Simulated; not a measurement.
AcTe (zincblende structure)

Level of theory: DFT, PBE, scalar-relativistic, no spin polarisation; plane waves to 600 eV with PAW datasets, Γ-centred 8×8×8 mesh, 0.05 eV Gaussian smearing. The datasets are the program's generated set soft_2.

```
Ac Te
1.0
     0.00000    3.73738    3.73738
     3.73738    0.00000    3.73738
     3.73738    3.73738    0.00000
Ac Te
1 1
Direct
  0.00000 0.00000 0.00000
  0.25000 0.25000 0.25000
```

The cell came from substitution into a structure type; whether the compound takes it is for experiment to say.

The cell above was scaled in volume, its shape and atoms being fixed by the lattice's symmetry. Energies are counted from the cell above.

Cell and atoms are those of this level's equilibrium.

```tsv
V (Å³/atom)	ΔE (meV/atom)	P from the stress (GPa)
49.333	17.06	2.02
50.116	8.72	1.41
51.160	2.04	0.66
52.204	0.00	-0.01
53.248	2.14	-0.62
54.292	8.02	-1.15
55.858	22.74	-1.82
57.424	43.44	-2.40
```

Question: Do the energies and the pressures agree? Compare −ΔE/ΔV between neighbouring points (1 meV/Å³ = 0.1602 GPa) with the mean of their pressures.

Answer: 
```json
{"interval (Å³/atom)": "49.33 to 50.12", "−ΔE/ΔV (GPa)": "1.7", "mean P (GPa)": "1.7"}
{"interval (Å³/atom)": "50.12 to 51.16", "−ΔE/ΔV (GPa)": "1.0", "mean P (GPa)": "1.0"}
{"interval (Å³/atom)": "51.16 to 52.20", "−ΔE/ΔV (GPa)": "0.3", "mean P (GPa)": "0.3"}
{"interval (Å³/atom)": "52.20 to 53.25", "−ΔE/ΔV (GPa)": "-0.3", "mean P (GPa)": "-0.3"}
{"interval (Å³/atom)": "53.25 to 54.29", "−ΔE/ΔV (GPa)": "-0.9", "mean P (GPa)": "-0.9"}
{"interval (Å³/atom)": "54.29 to 55.86", "−ΔE/ΔV (GPa)": "-1.5", "mean P (GPa)": "-1.5"}
{"interval (Å³/atom)": "55.86 to 57.42", "−ΔE/ΔV (GPa)": "-2.1", "mean P (GPa)": "-2.1"}
```
They differ by 0.02 GPa at most.

Question: What do the two routes give for V0, B0 and B0′?

Answer: A third-order Birch–Murnaghan fit of the energies: V0 = 52.16 Å³/atom, B0 = 32 GPa, B0′ = 5.1. A polynomial of P in ln V, with B = −dP/d ln V at P = 0: V0 = 52.18 Å³/atom, B0 = 32 GPa, B0′ = 4.7. B0′ isn't converged to its last digit.

B0·V0 = 31.8 GPa × 52.16 Å³ = 10.37 eV/atom sets the scale: near the minimum ΔE ≈ ½ B0 V0 x², with x = V/V0 − 1, and a pressure of 0.3 GPa squeezes the volume by about 1 %. At the ends of the curve: x = −5.4 % predicts 15.2 meV/atom and the run gives 17.1; x = +10.1 % predicts 52.8 meV/atom and the run gives 43.4. The lopsidedness is anharmonic: atoms resist being pushed together more than being pulled apart.

For elements this heavy, spin–orbit coupling would shift levels and gaps; it isn't included here. The cell is a metal with an odd number of electrons, and spin polarisation wasn't tried.

Timing: 8 of the runs behind this (PBE single point; inputs of 2 atoms) took 6.5 to 46 s of wall time each (median 7.6 s), on 2 threads of Arm Neoverse V1. Launch command: `dft run input.yaml --threads 2 --pin off --max-ram 3072MiB --backend cpu --events-out ev --progress --plain --runs-dir out`. The hosts were shared, so the times are rough. The program was a development build.
